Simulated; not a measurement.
# Stress against strain in MgS

```xyz
2
Lattice="0.0000 2.6016 2.6016 2.6016 0.0000 2.6016 2.6016 2.6016 0.0000" Properties=species:S:1:pos:R:3 pbc="T T T"
Mg    0.0000    0.0000    0.0000
S     2.6016    2.6016    2.6016
```

Atom numbers follow the list: Mg1, S2.

Conventional cell: a = 5.203 Å, b = 5.203 Å, c = 5.203 Å, α = 90.00°, β = 90.00°, γ = 90.00°. Mg (atom 1) is surrounded by 6 S at 2.60 Å. S (atom 2) is surrounded by 6 Mg at 2.60 Å.

The cell is COD entry 9008672, as deposited and not checked against the literature; nothing was relaxed.

Computed with DFT, PBEsol, all-electron LAPW, scalar-relativistic.

Sampling and basis: a Γ-centred 10×10×10 k mesh, Fermi–Dirac smearing of 0.03 eV, basis error target 0.25 meV/atom, no spin polarisation.

The strain is applied along the Cartesian axes of the cell as listed (the other components stay zero). Fractional coordinates are held (clamped ions).

σ is the change of stress from the unstrained cell, whose pressure is -0.96 GPa (positive in compression); in σ tension is positive, so slopes are stress–strain coefficients at that pressure.

Only quantities that a quadratic follows smoothly over the whole series are listed; rougher ones are left out.

| εxx = εyy | σzz (GPa) | σxx (GPa) |
| --- | --- | --- |
| -0.0200 | -1.63 | -4.18 |
| -0.0100 | -0.80 | -1.96 |
| 0.0000 | 0.00 | 0.00 |
| 0.0200 | 1.52 | 3.22 |

(1) Fit the series and read off the stiffness at zero strain.

(2) One run, at εxx = εyy = 0.0100, is withheld. Predict its row.

Answers

(1) Least-squares fits y = p0 + p1 x + p2 x² to the rows give σzz (GPa): p1 = 78.7, p2 = -140; σxx (GPa): p1 = 185, p2 = -1200. So 2 C12 = 79 GPa and C11 + C12 = 185 GPa.

(2) The fits give 0.77, 1.73; the run gave 0.78, 1.72.

Time and hardware: 5 timed runs behind this (inputs of 2 atoms) took 6.5 to 8.8 s of wall time each (median 6.9 s), on one thread of Arm Neoverse V2 or Intel Xeon 6975P-C (Granite Rapids). Launch command: `dft run input.yaml --threads 1 --pin off --max-ram 3072MiB --backend cpu --events-out ev --progress --plain --runs-dir out`. The hosts were shared, and the program was a development build.
